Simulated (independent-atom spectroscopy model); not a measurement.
Simulated ion backscattering from a thin film (Rutherford cross sections with L'Ecuyer screening, mean atomic weights, no energy loss or resonances); ideal resolution, and atoms about as light as the ion give no peak. Conditions: 2 MeV ⁴He ions, scattering angle 160°.

Task: Which composition gives this spectrum?

```tsv
energy (keV)	relative intensity
1507	28.7
1615	47.2
1818	100.0
```

In this model the signal per atom, relative to the largest, is 0.144 for the peak at 1507, 0.236 for the peak at 1615, 1.00 for the peak at 1818.

A. DyMn₆Ge₆
B. DyMnGe
C. DyMn₂Ge₂
D. Dy₂MnGe₄

Result: C. Assignments: 1507 Mn, 1615 Ge, 1818 Dy. Intensity over signal per atom gives Mn 28.7/0.144 ≈ 200, Ge 47.2/0.236 ≈ 200, Dy 100.0/1.00 ≈ 100, in the ratio 2 : 2 : 1.
